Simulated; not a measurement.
GaNi$_{3}$:
```cif
data_GaNi3
_chemical_formula_sum 'Ga1 Ni3'
_space_group_name_H-M_alt 'P 1'
_space_group_IT_number 1
_cell_length_a 3.54026
_cell_length_b 3.54026
_cell_length_c 3.54026
_cell_angle_alpha 90.000
_cell_angle_beta 90.000
_cell_angle_gamma 90.000
loop_
_space_group_symop_operation_xyz
  'x, y, z'
loop_
_atom_site_label
_atom_site_type_symbol
_atom_site_fract_x
_atom_site_fract_y
_atom_site_fract_z
_atom_site_occupancy
Ga1 Ga 0.00000 0.00000 0.00000 1
Ni1 Ni 0.50000 0.00000 0.50000 1
Ni2 Ni 0.00000 0.50000 0.50000 1
Ni3 Ni 0.50000 0.50000 0.00000 1
```
The run started spin-polarised and ended ferromagnetic.

Relaxed with r²SCAN.

**Question.** Which orbitals make up the states near the Fermi level in plane-wave PAW r²SCAN?

**Answer.** Within 0.5 eV of the Fermi level: Ni 3d 82 %, Ga 4p 6 %. Projections are on Löwdin-orthogonalised atomic valence shells; empty p or d shells of many metals are not among them.

**Question.** Tabulate the density of states.

**Answer.** States/eV per cell of 4 atoms, in 0.25 eV bins, energy from the Fermi level.

```
E (eV)  total  Ni 3d  Ga 4p  Ni 4s
------  -----  -----  -----  -----
-7.85    0.59   0.09   0.08   0.09
-7.60    0.59   0.11   0.07   0.06
-7.35    0.66   0.17   0.07   0.04
-7.10    0.54   0.17   0.10   0.07
-6.85    0.28   0.03   0.13   0.10
-6.60    0.38   0.05   0.17   0.13
-6.35    0.49   0.07   0.21   0.16
-6.10    0.62   0.11   0.26   0.20
-5.85    0.81   0.17   0.32   0.23
-5.60    1.18   0.31   0.45   0.30
-5.35    1.53   0.51   0.51   0.34
-5.10    1.58   0.64   0.46   0.30
-4.85    2.06   1.12   0.44   0.29
-4.60    1.58   0.81   0.47   0.23
-4.35    1.76   1.00   0.46   0.22
-4.10    2.41   1.73   0.38   0.22
-3.85    2.10   1.70   0.19   0.17
-3.60    7.89   6.53   0.64   0.56
-3.35    7.16   5.94   0.77   0.29
-3.10    5.96   5.12   0.60   0.12
-2.85    4.95   4.29   0.43   0.11
-2.60    8.38   7.80   0.25   0.15
-2.35    7.11   6.68   0.13   0.11
-2.10    4.91   4.54   0.13   0.08
-1.85    6.92   6.51   0.16   0.07
-1.60    7.50   7.11   0.14   0.09
-1.35   11.28  10.97   0.10   0.09
-1.10   11.25  10.80   0.11   0.21
-0.85   11.17  10.57   0.12   0.25
-0.60    7.40   6.73   0.13   0.21
-0.35    3.29   2.60   0.13   0.18
-0.10    2.07   1.57   0.14   0.10
0.15     2.78   2.37   0.17   0.05
0.40     1.93   1.65   0.16   0.03
0.65     1.10   0.71   0.27   0.07
0.90     1.26   0.69   0.38   0.09
1.15     1.61   0.90   0.47   0.12
1.40     1.75   0.91   0.54   0.15
1.65     1.35   0.59   0.47   0.13
1.90     1.17   0.45   0.44   0.13
2.15     1.05   0.36   0.41   0.12
2.40     0.96   0.30   0.39   0.11
2.65     0.91   0.26   0.37   0.10
2.90     0.87   0.23   0.35   0.10
3.15     0.85   0.21   0.34   0.09
3.40     0.84   0.20   0.33   0.10
3.65     0.84   0.19   0.33   0.10
3.90     0.85   0.17   0.33   0.12
4.15     0.80   0.15   0.30   0.12
4.40     0.72   0.13   0.27   0.13
4.65     0.80   0.13   0.28   0.20
```

Space group Pm-3m (Cu3Au type). The workflow started from a Materials Project entry (that database holds measured and hypothetical structures alike); the Crystallography Open Database copy checked does not list it. With Ga and Ni taken as one species the cell has the higher symmetry Fm-3m, so it may be an ordered model of a mixed-site phase. Whether it is the stable phase at ambient conditions was not checked. The cell was relaxed with r²SCAN under the symmetry of its start; its stability against distortions is not shown here. The final state is ferromagnetic, the only order run, not a proven ground state. Other orbital occupations within this spin state were not tried. For itinerant 3d metals, meta-GGAs of the SCAN family and hybrids are commonly reported to give too large moments. Spin–orbit coupling is left out wherever it is not named.

Potentials: the earlier of the program's two PAW sets. The files were generated under PBE; for other functionals the program regenerates the frozen cores, and for LDA and PBEsol the local potential too.
